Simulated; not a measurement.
HgSe:
```yaml
crystal:
  lattice:
    - [0.00000, 3.03151, 3.03151]
    - [3.03151, 0.00000, 3.03151]
    - [3.03151, 3.03151, 0.00000]
  atoms:
    - { symbol: Se, position: [0.75000, 0.75000, 0.75000] }
    - { symbol: Hg, position: [0.00000, 0.00000, 0.00000] }
```

This is the LDA-relaxed structure.

Question: All from LDA (plane waves, PAW), unless another level is named. Give the electronic character.

Answer: no gap, with almost no states at the Fermi level (zero-gap or semimetallic).

Question: Give the formation energy from the elements (no fitted shifts).

Answer: -17 kJ/mol-atom.

Space group F-43m (zinc blende). The cell was relaxed with LDA under the symmetry of its start; phonons on a q-mesh show no instability. The references are the lowest solids computed at this level, not always the standard phases. Scalar-relativistic: spin–orbit coupling is off unless named, which matters more the heavier the elements.

Potentials: the later of the program's two PAW sets.
